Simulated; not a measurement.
Input deck for the program, then the block of the output on the nuclei.

The cell is a Materials Project structure (computed, not necessarily an observed phase), atoms as given.

```yaml
crystal:
  lattice:
    - [-2.884044, 2.964947, 4.13849]
    - [2.884044, -2.964947, 4.13849]
    - [2.884044, 2.964947, -4.13849]
  atoms:
    - { symbol: Li, position: [0.121432, 0.871432, 0.25] }
    - { symbol: Li, position: [0.878568, 0.128568, 0.75] }
    - { symbol: Ti, position: [0.5, 0.5, 0.0] }
    - { symbol: Ti, position: [0.0, 0.5, 0.5] }
    - { symbol: Al, position: [0.5, 0.5, 0.5] }
    - { symbol: Al, position: [0.5, 0.0, 0.0] }
    - { symbol: O, position: [0.7367255, 0.257718, 0.0209925] }
    - { symbol: O, position: [0.7367255, 0.715733, 0.4790075] }
    - { symbol: O, position: [0.728812, 0.261859, 0.466953] }
    - { symbol: O, position: [0.294906, 0.261859, 0.033047] }
    - { symbol: O, position: [0.2632745, 0.742282, 0.9790075] }
    - { symbol: O, position: [0.2632745, 0.284267, 0.5209925] }
    - { symbol: O, position: [0.271188, 0.738141, 0.533047] }
    - { symbol: O, position: [0.705094, 0.738141, 0.966953] }
kpoints:
  mp_grid: { grid: [6, 6, 6] }
scf:
  occupations: { method: fermi_dirac, width: 0.02 }
hamiltonian:
  xc: r2scan
  pseudopotentials: { kind: paw }
output:
  forces: true
  stress: true
  populations: true
  efg:
    quadrupole_moments_barn: { Li: -0.0401, Ti: 0.247, Al: 0.1466, O: -0.02558 }
    contact_densities: true
```

```sh
dft run input.yaml --threads 1 --pin off --max-ram 2560MiB --backend cpu --events-out ev --progress --plain --runs-dir out
```

Of the output, the block on the nuclei alone is shown; the set-up, the SCF iterations, energies, forces and stress are cut. One atom of each set with nearly equal values is shown.

```
--- PAW observables at the nuclei: V_zz in 10²¹ V/m², potentials from the cell's mean, atoms counted from 1 ---
  atom   1  Li V_zz =    -0.032731   η = 0.7145   by run symmetry: allowed   C_q = +0.0317 MHz
            electrostatic potential = -171.955094 V   contact ρ = 94.122297 e/Å³
  atom   3  Ti V_zz =    -4.202086   η = 0.0368   by run symmetry: allowed   C_q = -25.0967 MHz
            electrostatic potential = -2523.681471 V   contact ρ = 56729.566853 e/Å³
  atom   5  Al V_zz =    -1.002229   η = 0.8808   by run symmetry: allowed   C_q = -3.5527 MHz
            electrostatic potential = -1227.823001 V   contact ρ = 10060.243634 e/Å³
  atom   7  O  V_zz =    -1.564792   η = 0.4206   by run symmetry: allowed   C_q = +0.9679 MHz
            electrostatic potential = -622.507269 V   contact ρ = 2151.688305 e/Å³
  atom   9  O  V_zz =    -1.868030   η = 0.7664   by run symmetry: allowed   C_q = +1.1554 MHz
            electrostatic potential = -622.876048 V   contact ρ = 2150.980357 e/Å³
```

Hardware: 1 thread of Arm Neoverse V2 (aarch64; 8 cores open to the job, memory cap 2.5 GiB, no GPU), a shared host with a load of 0.8 a core. Wall time 57 s, CPU time 57 s, peak memory 0.98 GiB.

At this cell the r2SCAN pressure is -7 GPa, so with r2SCAN the cell would shrink if it were relaxed. The entry's cell may itself be off. The largest force is 0.5 eV/Å, so the atoms aren't at the calculated equilibrium and relaxing them would move these values. With these PAW files V_zz is typically within 2 to 3 % of all-electron values, but misses above 10 % occur on Al.
